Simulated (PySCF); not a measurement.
## Data sheet of HB (SMILES [BH])

```
quantity                         value                        level  conditions
--------------------------  ----------  ---------------------------  ----------
dipole moment                   1.60 D  CAM-B3LYP/def2-TZVPD, PySCF         [1]
dipole moment                   1.51 D        PBE/def2-TZVPD, PySCF         [1]
dipole moment                   1.51 D        PBE/def2-TZVPD, PySCF         [2]
dipole moment                   1.56 D       PBE0/def2-TZVPD, PySCF         [2]
dipole moment                   1.66 D      ωB97X/def2-TZVPD, PySCF         [1]
highest occupied level        -8.09 eV  CAM-B3LYP/def2-TZVPD, PySCF         [1]
highest occupied level        -5.53 eV        PBE/def2-TZVPD, PySCF         [2]
highest occupied level        -5.53 eV        PBE/def2-TZVPD, PySCF         [1]
highest occupied level        -6.68 eV       PBE0/def2-TZVPD, PySCF         [2]
highest occupied level        -9.12 eV      ωB97X/def2-TZVPD, PySCF         [1]
mean static polarisability  23.1 bohr³  CAM-B3LYP/def2-TZVPD, PySCF         [1]
mean static polarisability  23.8 bohr³        PBE/def2-TZVPD, PySCF         [1]
mean static polarisability  23.8 bohr³        PBE/def2-TZVPD, PySCF         [2]
mean static polarisability  23.2 bohr³       PBE0/def2-TZVPD, PySCF         [2]
mean static polarisability  23.5 bohr³      ωB97X/def2-TZVPD, PySCF         [1]
orbital gap                    6.89 eV  CAM-B3LYP/def2-TZVPD, PySCF         [1]
orbital gap                    2.04 eV        PBE/def2-TZVPD, PySCF         [1]
orbital gap                    2.04 eV        PBE/def2-TZVPD, PySCF         [2]
orbital gap                    4.33 eV       PBE0/def2-TZVPD, PySCF         [2]
orbital gap                    9.13 eV      ωB97X/def2-TZVPD, PySCF         [1]
```

[1] gas phase, geometry PBE0-D3(BJ)/def2-TZVPD. [2] gas phase, geometry r2SCAN-D4/def2-TZVPD.

Levels differ between rows, so values are not all on one footing.
